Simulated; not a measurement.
Data:

Ta$_{3}$Sn:
Space group Fm-3m (No. 225); a = b = c = 6.6339 Å, α = β = γ = 90.00°

```csv
atom,site,symmetry,x,y,z
Sn,4a,m-3m,0.0000,0.0000,0.0000
Ta,4b,m-3m,0.5000,0.5000,0.5000
Ta,8c,-43m,0.2500,0.2500,0.2500
```
(The calculation used a cell of 4 atoms; values per cell refer to that cell.)

This is the PBEsol-relaxed structure.

Q: All from the unnamed program at the PBEsol level (PAW), unless another level is named. Give the density of states at the Fermi level.

A: 1.0 states/eV per atom (mean over ±0.08 eV).

Q: Next, the formation energy from the elements (no fitted shifts)?

A: 0.14 eV/atom.

Q: And the gap with spin–orbit coupling?

A: none (metallic).

A made-up cell: these elements were put on the sites of a structure type; neither database checked (COD, Materials Project) lists it. COD files the formula under space group No. 223, so this cell is another polymorph or a model. Whether it is the stable phase at ambient conditions was not checked. Symmetry was held in the PBEsol relaxation. At this level the phase is mechanically unstable. No spin polarisation was allowed. The references are the lowest solids computed at this level, not always the standard phases. Spin–orbit coupling is left out wherever it is not named.

Potentials: the earlier of the program's two PAW sets. The files were generated under PBE; for other functionals the program regenerates the frozen cores, and for LDA and PBEsol the local potential too.
